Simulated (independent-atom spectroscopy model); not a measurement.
# X-ray reflectivity of TaN / Si

Simulated: specular X-ray reflectivity by Parratt recursion with Névot-Croce roughness and Henke factors; no beam divergence or background; θ is the grazing angle of incidence, not 2θ. Photon energy 8047.8 eV; layers from the top.

```
layer  density (g/cm³)  thickness (nm)  roughness of its top (nm)
  TaN            12.61            4.51                       0.67
   Si             2.33       substrate                       0.34
```

(θ (°), log₁₀ R): (0.100, -0.02), (0.150, -0.03), (0.200, -0.04), (0.250, -0.14), (0.300, -0.24), (0.350, -0.34), (0.400, -0.45), (0.450, -0.57), (0.500, -0.71), (0.550, -0.86), (0.600, -1.02), (0.650, -1.20), (0.700, -1.39), (0.750, -1.60), (0.800, -1.84), (0.850, -2.11), (0.900, -2.43), (0.950, -2.82), (1.000, -3.35), (1.050, -4.32), (1.100, -4.67), (1.150, -3.79), (1.200, -3.46), (1.250, -3.30), (1.300, -3.22), (1.350, -3.19), (1.400, -3.20), (1.450, -3.24), (1.500, -3.30), (1.550, -3.39), (1.600, -3.49), (1.650, -3.62), (1.700, -3.77), (1.750, -3.94), (1.800, -4.13), (1.850, -4.34), (1.900, -4.55), (1.950, -4.71), (2.000, -4.81), (2.050, -4.82), (2.100, -4.79), (2.150, -4.75), (2.200, -4.72), (2.250, -4.71), (2.300, -4.72), (2.350, -4.74), (2.400, -4.79), (2.450, -4.84), (2.500, -4.91), (2.550, -4.99)

The reflectivity stays below one half from 0.35° on. Away from its ends the grid shows 2 minima deeper than 0.02 in log₁₀ R, and log₁₀ R is -5.0 at 2.55°.
